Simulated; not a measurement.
The relaxed structure here is a generated cell of NbP: the first start was made by placing the elements on the sites of a structure type, and the end was not matched to a known phase here, so it may be hypothetical.

One stationary structure of NbP. Space group Cmcm (No. 63). Calculation: PBE (plane waves to 420 eV, PAW, scalar-relativistic).

Space group Cmcm (No. 63); a = 3.1940 Å, b = 8.9280 Å, c = 4.3233 Å, α = β = γ = 90.00°

| atom | site | symmetry | x | y | z |
|---|---|---|---|---|---|
| P | 4c | m2m | 0.0000 | 0.4071 | 0.2500 |
| Nb | 4c | m2m | 0.0000 | 0.1265 | 0.2500 |
(The calculation used a cell of 4 atoms; values per cell refer to that cell.)

| Property | Value |
|---|---|
| Volume per atom | 15.41 Å³ |
| Band gap | no gap (metallic) |
| Density of states at the Fermi level | about 0.55 states/eV/atom (0.05 eV Fermi–Dirac broadening, 15×15×11 k-mesh) |
| Shortest distances | Nb–P 2.51 Å; P–P 2.72 Å; Nb–Nb 3.13 Å |
| k-mesh | 15×15×11 |

Band energies at high-symmetry points (eV from the Fermi level; labels of this space group; no spin-orbit coupling), from −5 eV up to 1.0 eV:

| point | energies |
|---|---|
| Γ | -4.68 -3.92 -2.45 -2.39 -1.77 -1.21 0.01 0.35 0.78 |
| Y | -4.82 -3.00 -2.58 -1.78 -1.42 -0.37 0.78 0.96 |
| C0 | -4.22 -3.55 -2.50 -1.12 -0.47 -0.01 |
| Σ0 | -4.22 -3.55 -2.50 -1.12 -0.47 -0.01 |
| Z | -3.23 -3.23 -2.85 -2.85 -1.32 -1.32 |
| A0 | -4.56 -4.56 -2.69 -2.69 -0.31 -0.31 0.75 0.75 |
| E0 | -4.56 -4.56 -2.69 -2.69 -0.31 -0.31 0.75 0.75 |
| T | -2.89 -2.89 -1.99 -1.99 -1.59 -1.59 0.53 0.53 |

No spin polarisation in the result.

The run could not lose the symmetry of its start, so the end can be a saddle point.
